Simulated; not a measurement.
Here is the system:

Tb2CI:
```
CELL_PARAMETERS angstrom
      3.78433     0.00000     0.00000
     -1.89216     3.27733     0.00000
      0.00000     0.00000    14.76878
ATOMIC_POSITIONS crystal
  Tb 0.66667 0.33333 0.08468
  Tb 0.33333 0.66667 0.91532
  Tb 0.33333 0.66667 0.58468
  Tb 0.66667 0.33333 0.41532
  C  0.00000 0.00000 0.50000
  C  0.00000 0.00000 0.00000
  I  0.66667 0.33333 0.75000
  I  0.33333 0.66667 0.25000
```
The run started spin-polarised and ended ferromagnetic.

This is the r²SCAN-relaxed structure.

### Question
All from r²SCAN (plane waves, PAW), unless another level is named. Estimate the electronic character.

### Answer
metallic (no gap).

### Question
What about the density of states at the Fermi level?

### Answer
0.38 states/eV per atom (mean over ±0.08 eV).

Space group P6_3/mmc. The first step of the workflow began from a Materials Project structure, measured or hypothetical; the Crystallography Open Database copy checked does not list it. Whether it is the stable phase at ambient conditions was not checked. Symmetry was held in the r²SCAN relaxation; whether a distortion lowers the energy is not shown. The final state is ferromagnetic, chosen from 4 collinear starts compared on coarse meshes (ties went to the first, and starts can fall back to one state), not a proven ground state. Caveat: open 4f shells can settle in a state that is not the lowest. Other orbital occupations within this spin state were not tried. No Hubbard U is applied. The compound may be a true metal, but semilocal functionals without U, or a wrong spin order, can also close a gap. Scalar-relativistic: spin–orbit coupling is off unless named, which matters more the heavier the elements.

Potentials: the later of the program's two PAW sets.
